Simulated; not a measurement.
Is this Mo₂W₃ stable against decomposition?

All numbers below come from DFT PBE, scalar-relativistic, plane waves, PAW. All cells share a 420 eV cutoff and Γ-centred k meshes spaced about 0.3 Å⁻¹ or finer (0.25 for metals, 2π included). No spin polarisation.

Energies over the elements count from the elements' standard structures at the same level, with no fitted energy shifts.

All energies are static (0 K, no zero-point motion). For metals, differences of a few meV/atom aren't resolved. Spin–orbit coupling, which can matter for W, is left out.

The competitors are the elements and 1 reference phase of this chemical system (from databases or known types: MoW), relaxed at the same level; other known phases may be missing.

The candidate was reached from: a cell proposed by chemical analogy.

```cif
data_structure
_symmetry_space_group_name_H-M 'P4/m'
_symmetry_Int_Tables_number 83
_cell_length_a 7.0916
_cell_length_b 7.0916
_cell_length_c 3.1797
_cell_angle_alpha 90.000
_cell_angle_beta 90.000
_cell_angle_gamma 90.000
_cell_volume 159.91
loop_
_atom_site_label
_atom_site_type_symbol
_atom_site_symmetry_multiplicity
_atom_site_Wyckoff_symbol
_atom_site_fract_x
_atom_site_fract_y
_atom_site_fract_z
_atom_site_occupancy
Mo1 Mo 4 j 0.39979 0.79968 0.00000 1
W1 W 4 k 0.69942 0.89998 0.50000 1
W2 W 1 a 0.00000 0.00000 0.00000 1
W3 W 1 d 0.50000 0.50000 0.50000 1
```

Q: Is it stable, and against what?

A: Too close to call. Its formation energy is -0.004 eV/atom. The lowest competing mixture at this composition is this:

```csv
phase,space group,source,share of atoms,ΔE_f (eV/atom)
W,-,element,0.2000,0.000
MoW,Cmmm (No. 65),Materials Project,0.8000,-0.002
```

The mixture lies at -0.002 eV/atom, and the candidate lies level with it within the noise. The candidate matches no cell in the subsets of the Crystallography Open Database and the Materials Project at hand.
